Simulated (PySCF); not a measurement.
A molecule has these computed properties:

```
Item                                                                                                Result
----------------------------------------------------------------------------------------------  ----------
mean static polarisability (PBE/def2-TZVP, PySCF; gas phase, geometry PBE0-D3(BJ)/def2-SVP)     92.7 bohr³
dipole moment (M06-2X/def2-TZVP, PySCF; gas phase, geometry PBE0-D3(BJ)/def2-SVP)                   8.44 D
dipole moment (PBE/def2-TZVP, PySCF; gas phase, geometry PBE0-D3(BJ)/def2-SVP)                      8.17 D
highest occupied level (PBE/def2-TZVP, PySCF; gas phase, geometry PBE0-D3(BJ)/def2-SVP)           -6.61 eV
orbital gap (PBE/def2-TZVP, PySCF; gas phase, geometry PBE0-D3(BJ)/def2-SVP)                       4.56 eV
mean static polarisability (M06-2X/def2-TZVP, PySCF; gas phase, geometry PBE0-D3(BJ)/def2-SVP)  86.5 bohr³
orbital gap (M06-2X/def2-TZVP, PySCF; gas phase, geometry PBE0-D3(BJ)/def2-SVP)                    9.16 eV
highest occupied level (M06-2X/def2-TZVP, PySCF; gas phase, geometry PBE0-D3(BJ)/def2-SVP)        -9.24 eV
```

Q: Identify it.
A. C4H4OSe (SMILES [SeH]c1ccoc1)
B. C2H10BNO (SMILES BO.CNC)
C. C2H4Cl2InN (SMILES CC#N.[Cl][InH][Cl])
D. C2H9GeN (SMILES C[CH2][GeH2][NH2])

A: C, C2H4Cl2InN (SMILES CC#N.[Cl][InH][Cl]). The others differ: C2H10BNO (SMILES BO.CNC) has highest occupied level -5.51 eV (PBE/def2-TZVP, PySCF) and orbital gap 5.36 eV (PBE/def2-TZVP, PySCF); C2H9GeN (SMILES C[CH2][GeH2][NH2]) has orbital gap 5.49 eV (PBE/def2-TZVP, PySCF; gas phase, geometry B3LYP-D3(BJ)/def2-SVP) and highest occupied level -5.70 eV (PBE/def2-TZVP, PySCF; gas phase, geometry B3LYP-D3(BJ)/def2-SVP); C4H4OSe (SMILES [SeH]c1ccoc1) has highest occupied level -5.54 eV (PBE/def2-TZVP, PySCF; gas phase, geometry PBE-D3(BJ)/def2-SVP) and highest occupied level -7.77 eV (M06-2X/def2-TZVP, PySCF; gas phase, geometry PBE-D3(BJ)/def2-SVP).
